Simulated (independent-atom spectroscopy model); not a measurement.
Simulated: specular X-ray reflectivity by Parratt recursion with Névot-Croce roughness and Henke factors; no beam divergence or background; θ is the grazing angle of incidence, not 2θ. Photon energy 8047.8 eV (λ = 1.5406 Å).

Q: A film of WO₃ lies on Al₂O₃ (density 3.95 g/cm³, roughness 0.78 nm). What thickness, density and surface roughness give this curve?

(θ (°), log₁₀ R): (0.100, -0.02), (0.150, -0.03), (0.200, -0.04), (0.250, -0.07), (0.300, -0.28), (0.350, -0.62), (0.400, -1.02), (0.450, -1.52), (0.500, -2.04), (0.550, -2.32), (0.600, -2.35), (0.650, -2.39), (0.700, -2.52), (0.750, -2.74), (0.800, -3.05), (0.850, -3.40), (0.900, -3.64), (0.950, -3.66), (1.000, -3.64), (1.050, -3.69), (1.100, -3.82), (1.150, -4.05), (1.200, -4.36), (1.250, -4.70), (1.300, -4.88), (1.350, -4.86), (1.400, -4.83), (1.450, -4.88), (1.500, -5.02), (1.550, -5.26), (1.600, -5.60), (1.650, -5.97), (1.700, -6.16), (1.750, -6.11), (1.800, -6.07), (1.850, -6.12), (1.900, -6.27), (1.950, -6.53), (2.000, -6.90), (2.050, -7.34), (2.100, -7.58), (2.150, -7.49), (2.200, -7.42), (2.250, -7.47), (2.300, -7.63), (2.350, -7.90), (2.400, -8.30), (2.450, -8.85)

A: The curve was made with thickness 10.8 nm, density 6.24 g/cm³ and roughness 0.85 nm. In a fit the fringe spacing fixes the thickness, the fringe contrast, and the critical angle where the film's is the higher one, the density, and the decay at high angle the roughness. Three successive clear minima on this grid, from 1.3° to 2.1°, give λ/(2Δsin θ) ≈ 11 nm without a refraction correction.
